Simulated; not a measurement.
BeSe (wurtzite, P6_3mc) at seven volumes, PBE in a plane-wave PAW code, shape and atoms relaxed at each. One row is withheld.

| V (Å³/atom) | P (GPa) | gap on the k-mesh (eV) |
|---|---|---|
| 15.801 | ? | ? |
| 16.322 | 5.23 | 3.10 |
| 16.843 | 2.42 | 3.22 |
| 17.364 | 0.00 | 3.33 |
| 17.885 | -2.09 | 3.33 |
| 18.406 | -3.89 | 3.34 |
| 18.927 | -5.45 | 3.34 |

**Question.** Fit the shown pressures and predict the withheld one.

**Answer.** P = (3/2)B₀(x^(7/2) − x^(5/2))[1 + (3/4)(B′ − 4)(x − 1)] with x = (V₀/V)^(2/3). Least squares on the six rows gives V₀ = 17.364 Å³/atom, B₀ = 74.9 GPa, B′ = 3.92. At V = 15.801, x = 1.0649 and P = 8.50 GPa. The run itself gave 8.48 GPa.

**Question.** Do the same for the gap.

**Answer.** A parabola in y = ln(V/V₀) gives E_g = 3.30 + (2.0)y + (-20)y² eV; at y = -0.0943 that is 2.94 eV. The run gave 2.98 eV, so one smooth curve does not hold; the edges may move to other bands or points.

The start of the workflow was typed in or built on a structure type; neither database checked (COD, Materials Project) lists it. COD files the formula under space group No. 216, so this cell is another polymorph or a model. Its standing as an ambient phase is unchecked. Symmetry was held in the PBE relaxation; its stability against distortions is not shown here. Spin–orbit coupling is left out wherever it is not named.

Potentials: the earlier of the program's two PAW sets.
